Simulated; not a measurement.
Ga₄SbAs₃ and its competing phases

All numbers below come from DFT PBE, scalar-relativistic, plane waves, PAW. All cells share a 420 eV cutoff and Γ-centred k meshes spaced at most about 0.3 Å⁻¹ (about 0.25 or finer for metals, 2π included). No spin polarisation.

The zero of energy is the elements' standard structures at the same level; no fitted shifts are applied.

These are static total energies at zero pressure. These runs have no spin–orbit coupling, which can matter for Sb. The reference form of As is held partly by dispersion forces, which this level lacks.

The competitors are the elements and 8 reference phases of this chemical system (from databases or known types: Ga2SbAs, Ga3As, Ga3Sb, GaAs, GaSb, GaSb3, GaSbAs2, SbAs), relaxed at the same level; other known phases may be missing.

The candidate was reached from: Sb and As ordered on wurtzite sites.

```
Ga Sb As
1.0
     4.13515    0.00000    0.00000
    -2.06758    3.58115    0.00000
     0.00000    0.00000   13.63989
Ga Sb As
4 1 3
Direct
  0.33333 0.66667 0.50348
  0.33333 0.66667 0.98911
  0.66667 0.33333 0.26174
  0.66667 0.33333 0.74620
  0.33333 0.66667 0.18624
  0.33333 0.66667 0.68705
  0.66667 0.33333 0.44418
  0.66667 0.33333 0.93000
```

Problem. Where does it stand against these competitors?

Solution. Not stable. Its formation energy is -0.267 eV/atom. The lowest competing mixture at this composition is this:

| phase | space group | source | share of atoms | ΔE_f (eV/atom) |
| --- | --- | --- | --- | --- |
| GaAs | F-43m (No. 216) | COD | 0.7500 | -0.352 |
| GaSb | F-43m (No. 216) | COD | 0.2500 | -0.166 |

The mixture lies at -0.305 eV/atom, and the candidate lies 38 meV/atom above it. The candidate matches no cell in the subsets of the Crystallography Open Database and the Materials Project at hand. That margin is within the range where metastable phases are often made. Whether it is a true minimum wasn't tested by phonons.
